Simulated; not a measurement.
Computed properties of SnRu3N

SnRu3N:
```cif
data_NRu3Sn
_chemical_formula_sum 'Sn1 Ru3 N1'
_space_group_name_H-M_alt 'P 1'
_space_group_IT_number 1
_cell_length_a 4.08817
_cell_length_b 4.08817
_cell_length_c 4.08817
_cell_angle_alpha 90.000
_cell_angle_beta 90.000
_cell_angle_gamma 90.000
loop_
_space_group_symop_operation_xyz
  'x, y, z'
loop_
_atom_site_label
_atom_site_type_symbol
_atom_site_fract_x
_atom_site_fract_y
_atom_site_fract_z
_atom_site_occupancy
Sn1 Sn 0.00000 0.00000 0.00000 1
Ru1 Ru 0.00000 0.50000 0.50000 1
Ru2 Ru 0.50000 0.00000 0.50000 1
Ru3 Ru 0.50000 0.50000 0.00000 1
N1 N 0.50000 0.50000 0.50000 1
```

Space group Pm-3m (No. 221), anti-perovskite; conventional cell a = 4.0882 Å, b = 4.0882 Å, c = 4.0882 Å, α = 90.00°, β = 90.00°, γ = 90.00°.

Method: DFT-PBE with PAW potentials. Structure relaxed to zero pressure with the same functional. Other levels are named where they apply.

Cell and energy:

```yaml
volume_per_atom: 13.67 Å³
density: 10.59 g/cm³
Formation energy from the elements (no fitted shifts): 0.15 eV/atom
```

Electronic structure:

```yaml
electronic_character: metallic (no gap)
Density of states at the Fermi level: 0.57 states/eV per atom (mean over ±0.08 eV)
Gap with spin–orbit coupling: none (metallic)
```

Magnetism:

```yaml
magnetic_order: non-magnetic (starting moments vanished)
```

Mechanics:

```yaml
Bulk modulus (Birch–Murnaghan fit): 241 GPa
Pressure derivative B′: 4.9
```

The start of the workflow was typed in or built on a structure type; neither database checked (COD, Materials Project) lists it. Its standing as an ambient phase is unchecked. Symmetry was held in the PBE relaxation; its stability against distortions is not shown here. The workflow began spin-polarised and lost its moments. The volume moved by 17 % from the start of the relaxation. The references are the lowest solids computed at this level, not always the standard phases (solids in place of the gases). Spin–orbit coupling is left out wherever it is not named.

Potentials: the earlier of the program's two PAW sets.
